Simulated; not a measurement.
A starting guess for PtRhN2:

```yaml
crystal:
  lattice:
    - [1.41630, 0.81770, 5.95630]
    - [-1.41630, 0.81770, 5.95630]
    - [0.00000, -1.63540, 5.95630]
  atoms:
    - { symbol: Rh, position: [0.50000, 0.50000, 0.50000] }
    - { symbol: Pt, position: [0.00000, 0.00000, 0.00000] }
    - { symbol: N, position: [0.88776, 0.88776, 0.88776] }
    - { symbol: N, position: [0.11224, 0.11224, 0.11224] }
```

Spin-polarised; directions of the starting spins, atom by atom: ↑ 0 0 0.

### Question
What pressure and largest force component does the unnamed program at the r²SCAN level (PAW) find here?

### Answer
44.3 GPa and 4.60 eV/Å.

### Question
Cell and atoms are relaxed under the start's symmetry. What changes?

### Answer
The volume grows by 10.6 % and the energy changes by -279 meV/atom; space group R-3m. Structure at the end of this first relaxation, on a coarse k-mesh:
```yaml
crystal:
  lattice:
    - [1.46242, 0.84433, 6.17980]
    - [-1.46242, 0.84433, 6.17980]
    - [0.00000, -1.68866, 6.17980]
  atoms:
    - { symbol: Rh, position: [0.50000, 0.50000, 0.50000] }
    - { symbol: Pt, position: [0.00000, 0.00000, 0.00000] }
    - { symbol: N, position: [0.89543, 0.89543, 0.89543] }
    - { symbol: N, position: [0.10457, 0.10457, 0.10457] }
```

The start of the workflow was typed in or built on a structure type; neither database checked (COD, Materials Project) lists it. Its standing as an ambient phase is unchecked. Symmetry was held in the r²SCAN relaxation; whether a distortion lowers the energy is not shown. The relaxation began with a moment of 1 μB on Rh and ended with a small net moment of 0.26 μB per cell, mostly on Pt; this magnetic state is not shown to be the lowest. Its formation energy is positive at this level, so the cell may be metastable or incomplete. Scalar-relativistic: spin–orbit coupling is off unless named, which matters more the heavier the elements.

Potentials: the earlier of the program's two PAW sets. The files were generated under PBE; for other functionals the program regenerates the frozen cores, and for LDA and PBEsol the local potential too.
